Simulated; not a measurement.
A relaxed cell of LiGaO is given with its symmetry left out. The cell was found from a structure generator's guess, not taken from experiment.

Theory: DFT PBE, scalar-relativistic, plane waves, PAW. Cutoff 420 eV, Γ-centred mesh, Gaussian smearing, no spin polarisation.

```
CELL_PARAMETERS angstrom
1.36105 -5.87402 0.00000
1.36105 5.87402 0.00000
0.00000 0.00000 5.05606
ATOMIC_POSITIONS crystal
Li 0.00000 0.00000 0.50000
Li 0.00000 0.00000 0.00000
Ga 0.20292 0.79708 0.25000
Ga 0.79708 0.20292 0.75000
O 0.57291 0.42709 0.25000
O 0.42709 0.57291 0.75000
```

Formation energies are uncorrected and refer to the elements' standard structures at the same level (O₂ as a molecule).

**Question.** Find its symmetry and describe it.

**Answer.** Cmcm (No. 63). Conventional cell: a = 2.722 Å, b = 11.748 Å, c = 5.056 Å. Li is surrounded by 4 O at 2.05 Å, 2 Li at 2.53 Å, 2 Ga at 2.70 Å and 2 Li at 2.72 Å; Ga is surrounded by 2 O at 2.05 Å, 2 Li at 2.70 Å, 2 Ga at 2.72 Å and 4 Ga at 3.08 Å; around O lie 4 Li at 2.05 Å and 2 Ga at 2.05 Å.

**Question.** What is its formation energy per atom?

**Answer.** −1.26 eV/atom. A negative formation energy is needed for stability but isn't enough: competing phases decide.

**Question.** Is it a metal?

**Answer.** Yes, bands cross the Fermi level on the 14×14×8 mesh, though with few states there, as in a semimetal.

The last run used a 14×14×8 mesh (in the run's order of axes) for its 6-atom cell and Gaussian smearing of 0.10 eV. A structure relaxed within its symmetry needn't be a true minimum.

Wall time of the runs with 6 atoms in the input, where recorded: PBE single point (3 runs), 6.8 to 29 s each; PBE cell relaxation (2 runs), 2.8 to 4.3 min each. They ran on one thread of Intel Xeon at 2.7 GHz. Launch command: `dft run input.yaml --threads 1 --pin off --max-ram 2560MiB --backend cpu --events-out ev --progress --plain --runs-dir out`. Each time covers all that its run computed. The hosts were shared, and the program was a development build.
